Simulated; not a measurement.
A run. Input:

Input:
```yaml
crystal:
  lattice:
    - [2.8932204302, 0.0, 0.0]
    - [0.0, 2.8932204302, 0.0]
    - [0.0, 0.0, 2.8932204302]
  atoms:
    - { symbol: Al, position: [0.0, 0.0, 0.0] }
    - { symbol: Ni, position: [0.5, 0.5, 0.5] }
kpoints:
  mp_grid: { grid: [14, 14, 14] }
  band_path:
    path:
      - [[0.0, 0.0, 0.0], [0.0, 0.5, 0.0], [0.5, 0.5, 0.0], [0.0, 0.0, 0.0], [0.5, 0.5, 0.5], [0.0, 0.5, 0.0]]  # Γ-X-M-Γ-R-X
      - [[0.5, 0.5, 0.5], [0.5, 0.5, 0.0]]  # R-M
    npoints: 18
basis: { xc_grid: 2 }
hamiltonian:
  xc: pbe
  pseudopotentials: { kind: paw }
scf:
  n_extra_bands: 8
  convergence: { dr2_threshold: 0.0000000001 }
  occupations: { method: gaussian, width: 0.1 }
checkpoint: { write: metal.run }
output:
  forces: true
  stress: true
  eigenvalues: true
  cutoff_correction: 700 eV
  dos:
    e_range: [-15.0, 12.0]
    de: 0.05
    nscf_kmesh: { grid: [21, 21, 21] }
    projected: { site_lists: { cell: [Al, Ni] } }
```

Output (shortened):

```
Pseudopotential: Al, paw, valence charge 3
Pseudopotential: Ni, paw, valence charge 18
Functional definition: PBE
Crystal: 2 atoms, lattice volume = 24.218 Å³
Basis set: ecut = 420 eV, 461 PW (Γ), exchange–correlation on 40×40×40 points (8 copies of the dense FFT grid, shifted against one another)
Bands: 19, of which v1, the nominal top of the filled ones, is band 11 counted from 1 (10 counted from 0)
Symmetry: 48 space group operations
Space group: Pm-3m (ITA 221), of the structure as read, at distance tolerance 2.9e-5 Å
k-points: 120 of 2744
SCF iter   1: F=—  HF=-6378.531320 eV  |F-HF|=—  |Δ(HF+E_count)|=         —  Δρ=1.62e-3  dr2=3.68e-4  ethr=1.77e-3  ⟨swp⟩=5.0  Hψ=10137  notcnv=0  defer=78
preconditioner: auto → none
SCF iter   2: F=—  HF=-6378.531391 eV  |F-HF|=—  |Δ(HF+E_count)|=   7.06e-5  Δρ=9.48e-4  dr2=1.53e-4  ethr=1.75e-6  ⟨swp⟩=2.2  Hψ=4341  notcnv=0  defer=96
SCF iter   3: F=—  HF=-6378.531407 eV  |F-HF|=—  |Δ(HF+E_count)|=   1.61e-5  Δρ=4.68e-5  dr2=3.22e-7  ethr=7.30e-7  ⟨swp⟩=1.0  Hψ=1952  notcnv=0  defer=96
SCF iter   4: F=—  HF=-6378.531469 eV  |F-HF|=—  |Δ(HF+E_count)|=   6.24e-5  Δρ=1.30e-5  dr2=1.41e-8  ethr=1.54e-9  ⟨swp⟩=2.0  Hψ=2778  notcnv=0  defer=96
SCF iter   5: F=—  HF=-6378.531469 eV  |F-HF|=—  |Δ(HF+E_count)|=   9.11e-9  Δρ=1.82e-6  dr2=4.62e-10  ethr=6.70e-11  ⟨swp⟩=2.1  Hψ=2667  notcnv=0  defer=96
SCF iter   6: F=-6378.531469 eV  HF=-6378.531469 eV  |F-HF|=1.64e-11  |Δ(HF+E_count)|=  5.46e-11  Δρ=5.23e-7  dr2=2.43e-11  ethr=1.00e-12  ⟨swp⟩=8.0  Hψ=8997  notcnv=0
SCF 1 converged in 6 iterations: F = -6378.531469 eV  dr2 = 2.43e-11
NSCF: frozen V_eff on 110 k-points
NSCF: frozen V_eff on 286 k-points
SCF converged after 6 iterations
Free energy (F): -6378.531469 eV
Harris-Foulkes:  -6378.531469 eV  (|F-HF|=1.64e-11)
Internal energy: -6378.526301 eV  (E = F + TS)
E sigma→0 (E₀):  -6378.528885 eV
Entropy (-TS):   -0.005168 eV (-2.584 meV/atom)
Estimated correction to a cutoff of 700 eV: -0.002760 eV
Fermi energy:    13.741023 eV
--- Per-component energies (eV) ---
  E_band       = -340.006281
  E_kinetic    = 310.570452
  E_local      = -4464.465550  (includes V_loc(G=0)·N_el)
  E_nonlocal   = 647.761347
  E_hartree    = 1920.804372
  E_xc         = -126.070276
  E_vxc        = -140.354131  (∫ρ·V_xc dr)
  E_paw        = -2100.400126  (= ΣΔE_a)
  E_vpaw       = -535.127306  (= ΣTr[D̂ρ^β])
  E_aug_tail   = 0.000487  (compensation charges beyond the density's cutoff)
  E_ewald      = -2566.727007
  E_smearing   = -0.005168  (= −TS)
  E_closure    = 0.000000  (closes the sum)
  Σ components = -6378.531469   (vs F -6378.531469, Δ=0.00e0)
  [band-id]    e_kinetic+e_local+e_nonlocal+2·e_hartree+e_vxc+e_vpaw+e_augmentation_tail = -340.005956   (vs E_band -340.006281, Δ=3.25e-4)
--- Forces (eV/Å), atoms counted from 1 ---
  atom   1  Al     0.00000000     0.00000000     0.00000000
  atom   2  Ni     0.00000000     0.00000000     0.00000000
  max |Σ_I F_I| component: 0.0 eV/Å
--- Stress (GPa, compression-positive) ---
       -0.002440       0.000000       0.000000
        0.000000      -0.002440       0.000000
        0.000000       0.000000      -0.002440
  P = ⅓ Tr σ = -0.0024 GPa (-0.024 kbar)
--- Band table (eV; the first three rows and the last of 120) ---
  k-point 0: bands = ["-89.5125", "-49.9143", "-49.9143", "-49.9143", "2.6981", "10.5948", "10.5948", "12.2638", "12.2638", "12.2638", "19.1942", "19.1942", "19.1942", "21.8138", "21.8138", "27.2507", "34.2783", "34.2783", "34.2783"]
  k-point 1: bands = ["-89.5124", "-49.9154", "-49.9143", "-49.9143", "2.7913", "10.5872", "10.6167", "12.2231", "12.2231", "12.2681", "18.2275", "19.3174", "19.3174", "21.8195", "22.6796", "27.5839", "33.2858", "33.2858", "34.2879"]
  k-point 2: bands = ["-89.5122", "-49.9184", "-49.9140", "-49.9140", "3.0695", "10.5397", "10.6787", "12.1136", "12.1136", "12.2802", "16.6444", "19.6753", "19.6753", "21.8364", "23.9104", "28.6479", "31.6082", "31.6082", "33.7126"]
  k-point 119: bands = ["-89.5085", "-49.9321", "-49.9321", "-49.9321", "9.7261", "9.7261", "9.7261", "12.8152", "12.8152", "15.7411", "15.7411", "15.7411", "17.3416", "18.1715", "18.1715", "18.1715", "21.2923", "40.4231", "40.4231"]
```

Cost: roughly 6 core-seconds on shared cores.

The PBE relaxation kept the symmetry of its start. The run is not spin-polarised.

Potentials: the later of the program's two PAW sets.

The program is a plane-wave DFT code.
